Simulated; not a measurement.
Method: DFT PBE, scalar-relativistic, plane waves, PAW. Cutoff 420 eV, Γ-centred meshes of about 0.25 Å⁻¹ or finer for metals and 0.3 Å⁻¹ for insulators (2π included), Gaussian smearing. No spin polarisation.

A search for SnBi₂O₅ relaxed 16 candidates briefly (structure types from databases with the species swapped, cells proposed by chemical analogy and random cells on Wyckoff sites, of up to 16 atoms) and refined the best few, then tested the leader with random kicks.

Energies over the elements count from the elements' standard structures at the same level (O₂ as a molecule), with no fitted energy shifts. The references include grey tin.

Question: What did the search find?

Answer: Space group Pmmn (No. 59), orthorhombic, a = 4.055 Å, b = 10.545 Å, c = 5.699 Å. Sn has 6 O at 2.06–2.19 Å; Bi is surrounded by 4 O at 2.24–2.36 Å and 3 O at 2.70–2.75 Å; O on a site of symmetry m has 1 Sn at 2.19 Å and 3 Bi at 2.29–2.36 Å; O on a second site of symmetry m is surrounded by 1 Sn at 2.06 Å, 1 Bi at 2.24 Å and 2 Bi at 2.70 Å; O on a site of symmetry mm2 is surrounded by 2 Sn at 2.09 Å and 2 Bi at 2.75 Å. It came from a cell proposed by chemical analogy (Cmcm), after a further fall when its atoms were moved at random. Its energy over the elements is −1.343 eV/atom, and it has a gap of 2.23 eV on the mesh. Its phonons weren't computed. With its atoms moved at random it came back.

```
Sn Bi O
1.0
     4.05462    0.00000    0.00000
     0.00000   10.54471    0.00000
     0.00000    0.00000    5.69905
Sn Bi O
2 4 10
Direct
  0.50000 0.50000 0.70455
  0.00000 0.00000 0.29545
  0.00000 0.67591 0.25817
  0.00000 0.32409 0.25817
  0.50000 0.17591 0.74183
  0.50000 0.82409 0.74183
  0.50000 0.66424 0.46965
  0.50000 0.64393 0.94957
  0.50000 0.33576 0.46965
  0.50000 0.35607 0.94957
  0.00000 0.50000 0.61342
  0.00000 0.16424 0.53035
  0.00000 0.14393 0.05043
  0.00000 0.83576 0.53035
  0.00000 0.85607 0.05043
  0.50000 0.00000 0.38659
```

It is the lowest that this search found, not a proven ground state; larger cells weren't tried, and a mixture of other phases may lie lower. These runs have no spin–orbit coupling, which can matter for Bi. Kohn–Sham gaps at this level usually fall short of measured ones. The missing spin–orbit coupling can work the other way here. The runs of the search kept here took about 140 CPU minutes on Intel(R) Xeon(R) 6975P-C (Granite Rapids), a shared host. Some types were kept out of the candidates beforehand, so the set may lack a known form.
